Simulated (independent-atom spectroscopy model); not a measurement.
Calculated: angle-resolved photoelectron peak ratio of a uniform film on a substrate, with effective attenuation lengths from TPP-2M inelastic mean free paths (nominal band gaps) corrected for elastic scattering by the single-scattering albedo, Dirac-Hartree-Slater cross sections, magic-angle geometry in the dipole approximation. Angles are from the surface normal. Film IrO₂ (10.38 g/cm³) on GaN (6.15 g/cm³), photon energy 1486.7 eV, peaks Ir 4d5/2 (film) and Ga 2p3/2 (substrate).

Attenuation lengths: 1.40 nm for the film peak in the film, 0.619 nm for the substrate peak in the film and 0.707 nm in the substrate.

Question: The model is R = R∞·[1 − exp(−d/(L_f cos θ))]/exp(−d/(L_s cos θ)), with L_f and L_s the lengths of the film and substrate peaks in the film, and R∞ = 0.6385 the ratio of the two bulk signals. How thick is the film?

```
emission angle (°)  film/substrate ratio
                 0                  25.2
                10                  26.9
                20                  33.1
                30                  48.3
                40                  89.8
                45                   140
                50                   247
```

Answer: d = 2.4 nm. At normal emission 1 − exp(−d/L_f) = 0.819 and exp(−d/L_s) = 0.0207, which gives R ≈ 25.2.
